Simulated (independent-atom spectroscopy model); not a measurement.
SrNdCoRuO₆: ion backscattering

Material: SrNdCoRuO₆, density 6.565 g/cm³ (from a DFT-relaxed cell). Simulated ion backscattering from a thin film (Rutherford cross sections with L'Ecuyer screening, mean atomic weights, no energy loss or resonances); ideal resolution, and atoms about as light as the ion give no peak.

Conditions: 2.3 MeV ⁴He ions, scattering angle 150°.

```
energy (keV)  assignment  relative intensity  kinematic factor  cross section (b/sr)
         885           O                 9.6            0.3848                0.0643
        1784          Co                20.2            0.7758                 0.811
        1939          Sr                40.2            0.8431                  1.61
        1984          Ru                53.9            0.8625                  2.16
        2074          Nd               100.0            0.9016                  4.01
```

Q: How do the shares of the listed intensity compare with the atomic fractions?

A: Nd: 44.6 % of the intensity, 10.0 % of the atoms; Ru: 24.1 % of the intensity, 10.0 % of the atoms; Sr: 18.0 % of the intensity, 10.0 % of the atoms; Co: 9.0 % of the intensity, 10.0 % of the atoms; O: 4.3 % of the intensity, 60.0 % of the atoms. The Rutherford cross section grows roughly as Z².
